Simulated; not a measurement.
**Zn3SO2: balancing the decomposition**

Theory: DFT PBE, scalar-relativistic, plane waves, PAW. All cells share a 420 eV cutoff and Γ-centred k meshes spaced at most about 0.3 Å⁻¹ (2π included). No spin polarisation.

The zero of energy is the elements' standard structures at the same level (O₂ as a molecule); no fitted shifts are applied.

All energies are static (0 K, no zero-point motion). The reference form of S is held partly by dispersion forces, which this level lacks.

A trial structure of Zn3SO2 (reached from: S and O ordered on rock salt sites; relaxed: space group I4/mmm (No. 139), a = 3.388 Å, c = 13.139 Å) has a formation energy of -0.875 eV/atom. At its composition the lowest mixture among the elements and 13 reference phases computed alike (others may be missing) consists of these:

| phase | source | ΔE_f (eV/atom) |
| --- | --- | --- |
| ZnO (P6_3mc) | COD | -1.424 |
| ZnS (F-43m) | COD | -0.822 |

Problem. Write the balanced decomposition and find its energy per atom, per formula unit and per mole of formula units.

Solution. Balancing Zn, S and O gives Zn3SO2 → 2 ZnO + ZnS. The left side holds 6 atoms, and the products take 4/6 (ZnO) and 2/6 (ZnS) of them. The mixture therefore lies at 4/6 × (-1.424) + 2/6 × (-0.822) = -1.223 eV/atom. The reaction energy is -1.223 − (-0.875) = -0.348 eV/atom. Times 6 atoms that is -2.088 eV per Zn3SO2, and times 96.485 it is -201 kJ per mole of Zn3SO2. Decomposition is downhill, so the trial structure is unstable against this mixture.
